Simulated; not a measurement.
Does relaxation matter for the field gradients of SnO2 with Nb replacing Sn?

Start: a supercell of SnO2 (rutile type, P4_2/mnm) built from a measured structure from the Crystallography Open Database (COD), with all atoms left at the host's positions.

Space group Fmmm (No. 69); a = 6.3730, b = 13.4011, c = 13.4011 Å.

```
site  Wyckoff  site symmetry       x       y       z
  Nb       4a            mmm  0.0000  0.0000  0.0000
 Sn2       4b            mmm  0.5000  0.0000  0.0000
 Sn3       8c          2/m..  0.0000  0.7500  0.7500
 Sn5       8d          .2/m.  0.7500  0.0000  0.7500
 Sn7       8e          ..2/m  0.7500  0.2500  0.0000
  O9       8i            mm2  0.0000  0.0000  0.8465
 O10       8i            mm2  0.5000  0.0000  0.8465
 O11      16m            m..  0.0000  0.7500  0.5965
 O13      16k            .2.  0.7500  0.8465  0.7500
 O15      16o            ..m  0.7500  0.0964  0.0000
```

One atom of each set is listed; the run and its k-mesh use a cell of 24 atoms with edges of 7.42, 7.42, 7.42 Å.

The numbers come from a DFT calculation (PBE, plane waves and PAW, scalar-relativistic, collinear spin, 420 eV cutoff, Γ-centred 4×4×4 k-points, Fermi–Dirac smearing 0.01 eV). Start moments as typed (μB): 1 on each Nb, none on the rest.

The largest force at the start is 1.3 eV/Å. Relaxing the ions at fixed cell moves them by 0.053 Å at most (atom 9, O) and 0.026 Å rms.

```
site  moved (Å)                   first shell before                    first shell after  V_zz before (10²¹ V/m²)  η before
  Nb      0.000                   6 O at 2.05–2.06 Å                   6 O at 2.01–2.02 Å                    11.02      0.85
 Sn2      0.000                   6 O at 2.05–2.06 Å                   6 O at 2.06–2.08 Å                    -4.35      0.85
 Sn3      0.000                   6 O at 2.05–2.06 Å                   6 O at 2.04–2.06 Å                     5.46      0.93
 Sn5      0.000                   6 O at 2.05–2.06 Å                   6 O at 2.04–2.09 Å                     6.22      0.84
 Sn7      0.000                   6 O at 2.05–2.06 Å                        6 O at 2.06 Å                    -5.90      0.81
  O9      0.053       2 Sn at 2.05 Å, 1 Nb at 2.06 Å       1 Nb at 2.01 Å, 2 Sn at 2.09 Å                    -7.21      0.50
 O10      0.002                  3 Sn at 2.05–2.06 Å                  3 Sn at 2.05–2.06 Å                   -10.42      0.01
 O11      0.029                  3 Sn at 2.05–2.06 Å                  3 Sn at 2.04–2.06 Å                   -10.50      0.09
 O13      0.018                  3 Sn at 2.05–2.06 Å                  3 Sn at 2.04–2.06 Å                   -10.45      0.12
 O15      0.039  1 Nb at 2.05 Å, 2 Sn at 2.05–2.06 Å  1 Nb at 2.02 Å, 2 Sn at 2.06–2.08 Å                    -6.00      0.91
```

(1) What are V_zz and η after the relaxation?

## Answers

(1) 

| site | V_zz after | η after | change of V_zz |
| --- | --- | --- | --- |
| Nb | -8.01 | 0.64 | – |
| Sn2 | 5.49 | 0.14 | – |
| Sn3 | 5.82 | 0.24 | +0.36 |
| Sn5 | 7.57 | 0.11 | +1.35 |
| Sn7 | -5.25 | 0.93 | +0.65 |
| O9 | -6.84 | 0.47 | +0.37 |
| O10 | -10.61 | 0.09 | -0.19 |
| O11 | -10.65 | 0.14 | -0.15 |
| O13 | -10.56 | 0.19 | -0.11 |
| O15 | -6.30 | 0.93 | -0.30 |

The largest change of V_zz along a kept axis is on Sn5, from 6.22 to 7.57. The whole tensor moves most on Nb, by 4.45 along its most changed direction. In per cent, |V_zz| changes by -11 to +22 on Sn, -5 to +5 on O (all sites that start above 2, bar those whose gradient vanishes or changes sign or whose main axis turns by over 40°). Where |V_zz| stays above 0.1 and the axes keep their order, η moves most on Sn5, from 0.84 to 0.11. On Nb, Sn2 the largest principal value lies along another axis in the second run, so the two V_zz can't be compared directly.

The defect repeats with the cell of 24 atoms, so it feels its images: sites between two images don't show the values beside a lone defect, and zeros or small values of η there can come from the images' arrangement. O and Sn carry a gradient in the pure host already, so the values there aren't the defect's effect alone. The defect cell has no gap above 0.1 eV on its mesh, so the values can hang on the smearing and the k-mesh. Without spin–orbit coupling (the program notes it for Nb and Sn) the gradients can shift by some per cent, and by up to a factor of two, as the program warns. The run lost most of its start moments on Nb; a state with other moments may lie lower.
Before: The cell keeps the host's lattice, where the PBE pressure is 11 GPa. The neighbours have not yet relaxed around the defect (largest force 1.3 eV/Å), so a real crystal will differ.
After: The relaxation keeps the site symmetry mmm of the start, so the impurity can't leave its site; a distortion that would localise the partly filled state isn't explored. The cell keeps the host's lattice, where the PBE pressure is 12 GPa.

Of two timed runs behind this (inputs of 24 atoms), the shorter took 77 s of wall time and the longer 3.1 min, on 4 threads of Arm Neoverse N1. Launch command: `dft run input.yaml --threads 4 --pin off --max-ram 8192MiB --backend cpu --events-out ev --progress --plain --runs-dir out`. The machines were shared, so the times are rough. The program was a development build.
